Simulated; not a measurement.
The relaxed structure here is a generated cell of NiSb: the first start was made by placing the elements on the sites of a structure type, and the end was not matched to a known phase here, so it may be hypothetical.

One stationary structure of NiSb. Level of theory: PBEsol (plane waves to 420 eV, PAW, scalar-relativistic).

```cif
data_Ni4Sb4
_chemical_formula_sum 'Ni4 Sb4'
_space_group_name_H-M_alt 'P 1'
_space_group_IT_number 1
_cell_length_a 4.13463
_cell_length_b 4.13463
_cell_length_c 10.11108
_cell_angle_alpha 90.000
_cell_angle_beta 90.000
_cell_angle_gamma 120.000
loop_
_space_group_symop_operation_xyz
  'x, y, z'
loop_
_atom_site_label
_atom_site_type_symbol
_atom_site_fract_x
_atom_site_fract_y
_atom_site_fract_z
_atom_site_occupancy
Ni1 Ni 0.00000 0.00000 0.50299 1
Ni2 Ni 0.00000 0.00000 0.00299 1
Ni3 Ni 0.66667 0.33333 0.37050 1
Ni4 Ni 0.33333 0.66667 0.87050 1
Sb1 Sb 0.00000 0.00000 0.25263 1
Sb2 Sb 0.00000 0.00000 0.75263 1
Sb3 Sb 0.66667 0.33333 0.99952 1
Sb4 Sb 0.33333 0.66667 0.49952 1
```

Q: Find the space group and the Wyckoff positions (tolerance 0.01 Å).

A: Space group P6₃mc (No. 186); a = 4.1346 Å, b = 4.1346 Å, c = 10.1111 Å, α = 90.00°, β = 90.00°, γ = 120.00°

```csv
atom,site,symmetry,x,y,z
Ni,2a,3m.,0.0000,0.0000,0.0030
Ni,2b,3m.,0.6667,0.3333,0.3705
Sb,2a,3m.,0.0000,0.0000,0.2526
Sb,2b,3m.,0.3333,0.6667,0.4995
```

Q: Give the shortest distances between elements (the closest pairs, up to four, under 3.6 Å).

A: Ni–Sb 2.39 Å; Ni–Ni 2.74 Å; Sb–Sb 3.45 Å.

Volume per atom: 18.71 Å³
Band gap: zero (metallic)
Density of states at the Fermi level: about 0.54 states/eV/atom (0.05 eV Fermi–Dirac broadening, 13×13×5 k-mesh)
Magnetic moment: zero (the starting moments vanished)

No spin polarisation in the result: the starting moments vanished. A magnetic state may lie lower.

The run could not lose the symmetry of its start, so the end can be a saddle point.
